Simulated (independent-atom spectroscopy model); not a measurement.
X-ray reflectivity of MgF₂ / InP

Simulated: specular X-ray reflectivity by Parratt recursion with Névot-Croce roughness and Henke factors; no beam divergence or background; θ is the grazing angle of incidence, not 2θ. Photon energy 8047.8 eV; layers from the top.

```
layer  density (g/cm³)  thickness (nm)  roughness of its top (nm)
 MgF₂             2.74            2.89                       0.51
  InP             4.81       substrate                       0.73
```

(θ (°), log₁₀ R): (0.100, -0.01), (0.150, -0.02), (0.200, -0.04), (0.250, -0.08), (0.300, -0.35), (0.350, -1.08), (0.400, -1.55), (0.450, -1.93), (0.500, -2.27), (0.550, -2.59), (0.600, -2.91), (0.650, -3.23), (0.700, -3.54), (0.750, -3.84), (0.800, -4.09), (0.850, -4.24), (0.900, -4.28), (0.950, -4.26), (1.000, -4.24), (1.050, -4.23), (1.100, -4.23), (1.150, -4.25), (1.200, -4.28), (1.250, -4.32), (1.300, -4.37), (1.350, -4.43), (1.400, -4.50), (1.450, -4.58), (1.500, -4.66), (1.550, -4.76), (1.600, -4.85), (1.650, -4.96), (1.700, -5.07), (1.750, -5.19), (1.800, -5.31), (1.850, -5.43), (1.900, -5.56), (1.950, -5.69), (2.000, -5.81), (2.050, -5.94), (2.100, -6.06), (2.150, -6.18), (2.200, -6.29), (2.250, -6.39), (2.300, -6.49), (2.350, -6.57), (2.400, -6.65), (2.450, -6.73), (2.500, -6.80), (2.550, -6.87)

The reflectivity stays below one half from 0.3° on. Away from its ends the grid shows 1 minimum deeper than 0.02 in log₁₀ R, and log₁₀ R is -6.9 at 2.55°.
